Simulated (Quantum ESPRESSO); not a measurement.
ZnSe has the hexagonal space group P6₃mc (No. 186), the wurtzite structure, Pearson symbol hP4. Cell: a = 3.976 Å, b = 3.976 Å, c = 6.531 Å, α = 90.00°, β = 90.00°, γ = 120.00°. Zn on 2b is surrounded by 4 Se at 2.439–2.442 Å (tetrahedral). Se on 2b is surrounded by 4 Zn at 2.439–2.442 Å (tetrahedral). (Neighbours: up to the widest gap in distance over summed covalent radii, below 1.35, at either atom; cation-cation contacts left out.)

Cell and atoms were relaxed with PBEsol from Materials Project entry mp-380, within its symmetry.

What does PBE (stringent potentials; pw.x of Quantum ESPRESSO, ONCV potentials, scalar-relativistic) give for the electronic structure near the Fermi level?

The PBE gap is direct, 1.41 eV at Γ. Spin-orbit splittings are left out.

This is not the ordinary phase of the substance.
